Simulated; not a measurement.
YOF in space group R-3m (No. 166; Y on 6c, O on 6c, F on 6c) is relaxed with PBE in a plane-wave PAW code. What lattice parameters of the conventional cell result?

a = 3.820 Å, c = 19.110 Å.

Give the free coordinates with the occupied sites.

In one choice of origin and axes:

```tsv
atom	site	symmetry	x	y	z
Y	6c	3m	0.0000	0.0000	0.2592
O	6c	3m	0.0000	0.0000	0.3782
F	6c	3m	0.0000	0.0000	0.1299
```

Is it a metal or does it have a gap at this level?

A gap of 4.99 eV.

The first step of the workflow began from a Materials Project structure, measured or hypothetical; the Crystallography Open Database files this formula in space group No. 166, but the cells were not matched. Its standing as an ambient phase is unchecked. The PBE relaxation kept the symmetry of its start; its stability against distortions is not shown here. The run is not spin-polarised. Spin–orbit coupling is left out wherever it is not named.

Potentials: the earlier of the program's two PAW sets.
